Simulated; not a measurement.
Consider the following.

GeSe:
```xyz
8
Lattice="11.0163 0.0000 0.0000 0.0000 3.7919 0.0000 0.0000 0.0000 4.5880" Properties=species:S:1:pos:R:3 pbc="T T T"
Ge     1.3811     0.9480     0.5400
Ge     9.6352     2.8439     4.0480
Ge     4.1270     2.8439     2.8340
Ge     6.8893     0.9480     1.7540
Se     9.3769     0.9480     2.3507
Se     1.6394     2.8439     2.2373
Se     7.1475     2.8439     0.0567
Se     3.8688     0.9480     4.5313
```

This is the r²SCAN+D4-relaxed structure. Tensor components refer to the Cartesian frame of this cell.

**Question.** All from r²SCAN+D4 in a plane-wave PAW code, unless another level is named. Give the Young's modulus.

**Answer.** 45.3 GPa.

**Question.** Next, the elastic constants (relaxed ions, GPa)?

**Answer.** C11 = 42.9, C22 = 89.9, C33 = 34.7, C12 = 9.5, C13 = 7.8, C23 = 33.8, C44 = 36.2, C55 = 15.0, C66 = 15.2.

Space group Pnma. The cell was relaxed with r²SCAN+D4 under the symmetry of its start; of distortions, only those at the zone centre were tested.

Potentials: the later of the program's two PAW sets.
